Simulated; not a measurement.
A starting guess for Mg:

```yaml
crystal:
  lattice:
    - [5.08070, 0.00000, 0.00000]
    - [-2.54035, 4.40001, 0.00000]
    - [0.00000, 0.00000, 3.09016]
  atoms:
    - { symbol: Mg, position: [0.00000, 0.00000, 0.00000] }
    - { symbol: Mg, position: [0.33333, 0.66667, 0.50000] }
    - { symbol: Mg, position: [0.66667, 0.33333, 0.50000] }
```

What pressure does r²SCAN (plane waves, PAW) find here?

-0.3 GPa.

Cell and atoms are relaxed under the start's symmetry. What changes?

The volume shrinks by 0.7 % and the energy changes by 0 meV/atom; space group P6/mmm. Structure at the end of this first relaxation, on a coarse k-mesh:
```yaml
crystal:
  lattice:
    - [5.06982, 0.00000, 0.00000]
    - [-2.53491, 4.39059, 0.00000]
    - [0.00000, 0.00000, 3.08259]
  atoms:
    - { symbol: Mg, position: [0.00000, 0.00000, 0.00000] }
    - { symbol: Mg, position: [0.33333, 0.66667, 0.50000] }
    - { symbol: Mg, position: [0.66667, 0.33333, 0.50000] }
```

The cell is a constructed one: a structure type filled with these elements; the Crystallography Open Database copy checked does not list it. It is not the phase usual at ambient conditions (space group No. 194). Symmetry was held in the r²SCAN relaxation; whether a distortion lowers the energy is not shown.

Potentials: the earlier of the program's two PAW sets. The files were generated under PBE; for other functionals the program regenerates the frozen cores, and for LDA and PBEsol the local potential too.
